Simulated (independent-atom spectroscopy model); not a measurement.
Calculated for a thin film: kinematic factor at the mean atomic weight, Rutherford cross section in the laboratory frame with L'Ecuyer screening, area = atoms × cross section. Energy loss, isotope splitting and nuclear resonances are left out, resolution is ideal, and atoms about as light as the ion give no peak. Conditions: 0.3 MeV ¹H ions, scattering angle 165°.

**Question.** Which composition gives this spectrum?

| energy (keV) | relative intensity |
| --- | --- |
| 284.1 | 29.1 |
| 289.8 | 33.7 |
| 291.9 | 100.0 |

In this model the signal per atom, relative to the largest, is 0.291 for the peak at 284.1, 0.673 for the peak at 289.8, 1.00 for the peak at 291.9.

A. Nd₂In₂Ge
B. Nd₂InGe₂
C. Nd₂In₂Ge₃
D. Nd₃In₄Ge

**Answer.** B. Assignments: 284.1 Ge, 289.8 In, 291.9 Nd. Intensity over signal per atom gives Ge 29.1/0.291 ≈ 100, In 33.7/0.673 ≈ 50, Nd 100.0/1.00 ≈ 100, in the ratio 2 : 1 : 2.
